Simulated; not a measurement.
GeO2:
Space group P4₂/mnm (No. 136); a = 4.487 Å, b = 4.487 Å, c = 2.905 Å, α = 90.00°, β = 90.00°, γ = 90.00°

```json
[
 {"atom": "Ge", "site": "2a", "symmetry": "m.mm", "x": "0.0000", "y": "0.0000", "z": "0.0000"},
 {"atom": "O", "site": "4f", "symmetry": "m.2m", "x": "0.3071", "y": "0.3071", "z": "0.0000"}
]
```

Relaxed at zero pressure with the unnamed program at the PBE level (PAW).

### Question
The volume is lowered by 3 % and shape and atoms relax at that volume. What pressure results, and how do the axes share the change?

### Answer
6.5 GPa; a -1.3 %, b -1.3 %, c -0.4 %; the energy rises by 6 meV/atom.

### Question
The gap sampled on the k-mesh is 1.23 eV before. And after?

### Answer
1.56 eV.

### Question
Give the new structure.

### Answer

Space group P4₂/mnm (No. 136); a = 4.429 Å, b = 4.429 Å, c = 2.893 Å, α = 90.00°, β = 90.00°, γ = 90.00°

```tsv
atom	site	symmetry	x	y	z
Ge	2a	m.mm	0.0000	0.0000	0.0000
O	4f	m.2m	0.3060	0.3060	0.0000
```

The phase is kept; no other phase was compared at this pressure.

Space group P4_2/mnm (rutile). The cell was relaxed with PBE under the symmetry of its start. Spin–orbit coupling is left out wherever it is not named.

Potentials: the later of the program's two PAW sets.
